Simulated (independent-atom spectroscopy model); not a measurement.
## X-ray reflectivity of Ni / SiO₂

Simulated: specular X-ray reflectivity by Parratt recursion with Névot-Croce roughness and Henke factors; no beam divergence or background; θ is the grazing angle of incidence, not 2θ. Photon energy 17479.3 eV; layers from the top.

| layer | density (g/cm³) | thickness (nm) | roughness of its top (nm) |
| --- | --- | --- | --- |
| Ni | 8.23 | 14.5 | 0.91 |
| SiO₂ | 2.2 | substrate | 0.69 |

| θ (°) | log₁₀ R |
| --- | --- |
| 0.08 | -0.02 |
| 0.11 | -0.03 |
| 0.14 | -0.05 |
| 0.17 | -0.10 |
| 0.2 | -0.36 |
| 0.23 | -1.92 |
| 0.26 | -1.38 |
| 0.29 | -1.49 |
| 0.32 | -2.36 |
| 0.35 | -2.93 |
| 0.38 | -2.30 |
| 0.41 | -2.46 |
| 0.44 | -3.23 |
| 0.47 | -4.14 |
| 0.5 | -3.19 |
| 0.53 | -3.21 |
| 0.56 | -3.72 |
| 0.59 | -5.52 |
| 0.62 | -4.17 |
| 0.65 | -3.97 |
| 0.68 | -4.25 |
| 0.71 | -5.07 |
| 0.74 | -5.28 |
| 0.77 | -4.81 |
| 0.8 | -4.88 |
| 0.83 | -5.33 |
| 0.86 | -6.01 |
| 0.89 | -5.74 |
| 0.92 | -5.63 |
| 0.95 | -5.87 |
| 0.98 | -6.36 |
| 1.01 | -6.60 |
| 1.04 | -6.48 |
| 1.07 | -6.56 |
| 1.1 | -6.87 |
| 1.13 | -7.23 |
| 1.16 | -7.33 |
| 1.19 | -7.37 |
| 1.22 | -7.56 |
| 1.25 | -7.86 |
| 1.28 | -8.10 |
| 1.31 | -8.21 |
| 1.34 | -8.35 |
| 1.37 | -8.58 |
| 1.4 | -8.84 |

The reflectivity stays below one half from 0.2° on. Away from its ends the grid shows 7 minima deeper than 0.02 in log₁₀ R, and log₁₀ R is -8.8 at 1.4°.
